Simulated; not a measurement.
Input:

MoN:
```
MoN
1.0
    0.00000     2.16747     2.16747
    2.16747     0.00000     2.16747
    2.16747     2.16747     0.00000
N Mo
1 1
Direct
  0.00000   0.00000   0.00000
  0.50000   0.50000   0.50000
```

This is the PBE-relaxed structure.

### Question
All from PBE (plane waves, PAW), unless another level is named. Predict the electronic character.

### Answer
metallic (no gap).

### Question
And the density of states at the Fermi level?

### Answer
0.90 states/eV per atom (mean over ±0.08 eV).

### Question
Give the formation energy from the elements (no fitted shifts).

### Answer
-0.002 eV/atom.

Space group Fm-3m (rock salt). The cell is a constructed one: a structure type filled with these elements; the Crystallography Open Database copy checked does not list it. COD files the formula under space group No. 186, so this cell is another polymorph or a model. Its standing as an ambient phase is unchecked. The cell was relaxed with PBE under the symmetry of its start; whether a distortion lowers the energy is not shown. No spin polarisation was allowed. With an odd number of electrons in the cell and no spin polarisation, the count alone makes it a metal. The references are the lowest solids computed at this level, not always the standard phases (solids in place of the gases). Spin–orbit coupling is left out wherever it is not named.

Potentials: the later of the program's two PAW sets.
